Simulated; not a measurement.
Theory: DFT PBEsol, scalar-relativistic, plane waves, PAW. Cutoff 420 eV, Γ-centred k meshes of 512 to 2744 points, fixed occupations in insulators, in metals Fermi–Dirac smearing of 0.15 eV (Gaussian, 0.2 eV, where magnetic), spin where moments survive. Some cells are trial structures made by swapping elements. Values of metals depend on mesh and smearing. Each crystal stands at its own equilibrium volume, in the symmetry named.

Question: Order these crystals by the bulk modulus (Hill), lowest first.
A. MnSe (Fm-3m, 2 atoms in the cell, 18.0 Å³/atom, Mn next to 6 Se)
B. InRh (Pm-3m, 2 atoms in the cell, 16.2 Å³/atom, In next to 8 Rh)
C. Ni3O2 (R-3m, 5 atoms in the cell, 10.8 Å³/atom, O next to 3 Ni)
D. BePd (Pm-3m, 2 atoms in the cell, 11.0 Å³/atom, Be next to 8 Pd)
E. Ti3AlC (Pm-3m, 5 atoms in the cell, 14.2 Å³/atom, C next to 6 Ti)

Answer: A (65 GPa), C (95 GPa), E (161 GPa), B (173 GPa), D (191 GPa).

Timing: 5 timed runs behind this (PBEsol elastic-constant; inputs of 2 to 5 atoms) took 43 s to 14 min of wall time each (median 2.7 min), on 1 to 2 threads of various Arm Neoverse and Intel Xeon processors. The hosts were shared, so the times are rough. The program was a development build.
